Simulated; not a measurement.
An input:

Input:
```yaml
crystal:
  lattice:
    - [0.0, 2.7528516558, 2.7528516558]
    - [2.7528516558, 0.0, 2.7528516558]
    - [2.7528516558, 2.7528516558, 0.0]
  atoms:
    - { symbol: P, position: [0.25, 0.25, 0.25] }
    - { symbol: Ga, position: [0.0, 0.0, 0.0] }
kpoints:
  mp_grid: { grid: [9, 9, 9] }
basis: { xc_grid: 2 }
hamiltonian:
  xc: pbe
  pseudopotentials: { kind: paw }
scf:
  occupations: { method: gaussian, width: 0.01 }
relax:
  f_tol: 0.01
  max_steps: 60
  cell: { stress_tol: 0.008 }
output: { eigenvalues: true }
```

How many symmetry operations and irreducible k-points will the run report?

24 operations, 35 of 729 k-points.

With a cutoff of 420 eV, how many plane waves at Γ?

869.

It took about 6 core-seconds (a rough figure) on shared server cores.

Space group F-43m (zinc blende). Symmetry was held in the PBE relaxation.

Potentials: the later of the program's two PAW sets.

The program is a plane-wave DFT code.
